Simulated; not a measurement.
## Polymorphs and borrowed structures of PI3

PI3 was placed in 5 structures, taken from a database of computed structures, borrowed from other compounds or built from prototypes, and relaxed with PBEsol and then r2SCAN+rVV10 in a plane-wave code, symmetry kept. Energies are static, from a final single point; gaps are the least over its mesh and special points. Computed values for non-magnetic cells; some structures come from databases, others from prototypes and may be hypothetical.

| start | ends in | volume (Å³/atom) | energy, r2SCAN+rVV10 (meV/atom) | gap, r2SCAN+rVV10 (eV) | shaken (PBEsol) |
| --- | --- | --- | --- | --- | --- |
| AlCl3 type (No. 12) | C2/m | 34.98 | 34 | 1.78 | returns (8 atoms) |
| ReO3 type (No. 167) | R-3c | 33.47 | 135 | 0.29 | falls 67 meV |
| SrP3 type (No. 12) | C2/m | 48.33 | 57 | 1.29 | returns (8 atoms) |
| BCl3 type (No. 176) | P6_3/m | 38.06 | 388 | metal | falls 340 meV |
| database cell P6_3 (8 atoms) | P6_3 | 39.38 | 0 | 2.21 | returns (8 atoms) |

Energies count from the lowest cell; the last column tells what a randomly displaced small cell does when relaxed without symmetry, which tests only the distortions that fit it.

Of the symmetric cells the lowest is the one started from database cell P6_3 (8 atoms), which ends in P6_3 (No. 173), 34 meV an atom below the next (AlCl3 type (No. 12)). PBEsol's relaxations put the cell from AlCl3 type (No. 12) lowest instead. Other structures, not tried here, could lie lower.

The falls are PBEsol's, in meV an atom on the shaken cell's own mesh; a cell that falls isn't a minimum, and its place in the table may change once it distorts.

The cells in order of energy (the first three):
- database cell P6_3 (8 atoms): P6_3, 39.38 Å³ an atom. Around P lie 3 I at 2.48 Å; around I lie 1 P at 2.48 Å.
- AlCl3 type (No. 12): C2/m, 34.98 Å³ an atom. P has 6 I at 2.77–2.80 Å; I has 2 P at 2.80 Å; I has 2 P at 2.77–2.78 Å.
- SrP3 type (No. 12): C2/m, 48.33 Å³ an atom. P is surrounded by 3 I at 2.47–2.49 Å; I is surrounded by 1 P at 2.49 Å; I is surrounded by 1 P at 2.47 Å.

The lowest symmetric cell:
```yaml
crystal:
  lattice:
    - [7.06696, 0.00000, 0.00000]
    - [-3.53348, 6.12017, 0.00000]
    - [0.00000, 0.00000, 7.28309]
  atoms:
    - { symbol: P, position: [0.66667, 0.33333, 0.64460] }
    - { symbol: P, position: [0.33333, 0.66667, 0.14460] }
    - { symbol: I, position: [0.33919, 0.31368, 0.50047] }
    - { symbol: I, position: [0.66081, 0.68632, 0.00047] }
    - { symbol: I, position: [0.31368, 0.97449, 0.00047] }
    - { symbol: I, position: [0.97449, 0.66081, 0.50047] }
    - { symbol: I, position: [0.68632, 0.02551, 0.50047] }
    - { symbol: I, position: [0.02551, 0.33919, 0.00047] }
```

No spin-orbit coupling is included; it can move band edges with weight on the heavy atoms by tenths of an eV.

Wall time of the runs with 8 atoms in the input, where recorded: r2SCAN+rVV10 single point (5 runs), 23 s to 1.8 min each; r2SCAN+rVV10 relaxation (5 runs), 94 s to 4.8 min each; PBEsol relaxation (9 runs), 75 s to 5.9 min each. They ran on 4 threads of various AMD EPYC, Arm Neoverse and Intel Xeon processors. Launch command: `dft run input.yaml --threads 4 --pin off --max-ram 4608MiB --backend cpu --events-out ev --progress --plain --runs-dir out`. This isn't a like-for-like benchmark. The hosts were shared, and the program was a development build.
